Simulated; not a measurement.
Polymorphs of Ga2O3, each relaxed with the unnamed program at the r²SCAN level (PAW):

A: Cmcm
a = 2.7734 Å, b = 9.2399 Å, c = 7.1959 Å, α = β = γ = 90.00°

```tsv
atom	site	symmetry	x	y	z
Ga	4c	m2m	0.0000	0.2470	0.2500
Ga	4a	2/m..	0.0000	0.0000	0.0000
O	8f	m..	0.0000	0.6368	0.0761
O	4c	m2m	0.0000	0.1067	0.7500
```

B: corundum (R-3c)
a = b = 4.985 Å, c = 13.440 Å, α = β = 90.00°, γ = 120.00°

```csv
atom,site,symmetry,x,y,z
Ga,12c,3.,0.0000,0.0000,0.1446
O,18e,.2,0.3036,0.3036,0.7500
```

C: C2/m
a = 12.254 Å, b = 3.039 Å, c = 5.808 Å, α = γ = 90.00°, β = 103.81°

```
atom  site  symmetry       x       y       z
----  ----  --------  ------  ------  ------
Ga      4i         m  0.1587  0.5000  0.3145
Ga      4i         m  0.0905  0.0000  0.7948
O       4i         m  0.4963  0.0000  0.2562
O       4i         m  0.1733  0.0000  0.5635
O       4i         m  0.1642  0.0000  0.1091
```

Rank these by energy per atom at 0 K (lowest first), as r²SCAN gives it.

C (+0 meV/atom), B (+18 meV/atom), A (+282 meV/atom)

Give each one's gap.

A 2.32 eV; B 3.56 eV; C 3.03 eV.

Not the usual ambient phase: A and B. Unstable at this level: A. All cells were relaxed under the symmetry of their starts (and spin orders); stability against distortions was not tested throughout. Scalar-relativistic: spin–orbit coupling is off unless named, which matters more the heavier the elements.

Energies hold the estimated change up to a 700 eV cutoff; steps of a few meV lie near the error of the meshes.

Potentials: the earlier of the program's two PAW sets. The files were generated under PBE; for other functionals the program regenerates the frozen cores, and for LDA and PBEsol the local potential too.
